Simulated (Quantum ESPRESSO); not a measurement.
Field gradients of Zr3TiO8 from PBE PAW (JTH datasets; density from pw.x of a modified build of Quantum ESPRESSO, gradients reconstructed from it by a script). The input of pw.x:

```
&CONTROL
  calculation = 'scf'
  prefix = 'x'
  pseudo_dir = './pseudo'
  outdir = './out'
  tprnfor = .true.
/
&SYSTEM
  ibrav = 0
  nat = 12
  ntyp = 3
  ecutwfc = 45
  ecutrho = 180
  occupations = 'fixed'
  nbnd = 52
/
&ELECTRONS
  conv_thr = 1e-11
/
ATOMIC_SPECIES
Ti 47.867 Ti.GGA_PBE-JTH.UPF
O 15.999 O.GGA_PBE-JTH.UPF
Zr 91.224 Zr.GGA_PBE-JTH.UPF
CELL_PARAMETERS angstrom
    5.049851262000     0.000000000000     0.000000000000
    0.000000000000     5.049851262000     0.000000000000
    0.000000000000     0.000000000000     5.049851262000
ATOMIC_POSITIONS crystal
Ti     0.000000000000     0.000000000000     0.000000000000
O      0.245787622400     0.754212377600     0.754212377600
O      0.245787622400     0.245787622400     0.754212377600
Zr     0.000000000000     0.500000000000     0.500000000000
O      0.245787622400     0.245787622400     0.245787622400
O      0.245787622400     0.754212377600     0.245787622400
Zr     0.500000000000     0.000000000000     0.500000000000
O      0.754212377600     0.754212377600     0.245787622400
O      0.754212377600     0.245787622400     0.245787622400
Zr     0.500000000000     0.500000000000     0.000000000000
O      0.754212377600     0.245787622400     0.754212377600
O      0.754212377600     0.754212377600     0.754212377600
K_POINTS automatic
5 5 5 0 0 0
```
The cell was made here from a computed Materials Project entry: one of 4 Zr replaced by Ti, cell and atoms relaxed (PBE without dispersion, pw.x of Quantum ESPRESSO, symmetry kept). The parent is ZrO2 in Fm-3m. The swapped cell is a model, not a known phase. Stability against distortions was not tested. The run has no spin polarisation.

Vzz is the sum of three terms, each taken along its main axis: the smooth valence density, the ions (nucleus and frozen core) with the augmentation charges of all other spheres, and the all-electron minus smooth density in the atom's own sphere. The split hangs on the datasets.  Cores are frozen. Against all-electron runs on small test molecules, this scheme's |Vzz| missed by −2 to +6 % on O. Zr had no test against all-electron runs.

```json
[
 {"site": "O (atoms 2, 3, 5, 6, 8, 9, …)", "smooth valence density": "0.150", "ions and other spheres": "-0.089", "own sphere": "(withheld)", "Vzz (a.u.)": "(withheld)"},
 {"site": "Zr (atoms 4, 7, 10)", "smooth valence density": "-0.012", "ions and other spheres": "0.016", "own sphere": "(withheld)", "Vzz (a.u.)": "(withheld)"}
]
```

Complete the blanks.


- O (atoms 2, 3, 5, 6, 8, 9, …), own sphere: 0.209
- O (atoms 2, 3, 5, 6, 8, 9, …), Vzz (a.u.): 0.269
- Zr (atoms 4, 7, 10), own sphere: 0.206
- Zr (atoms 4, 7, 10), Vzz (a.u.): 0.209
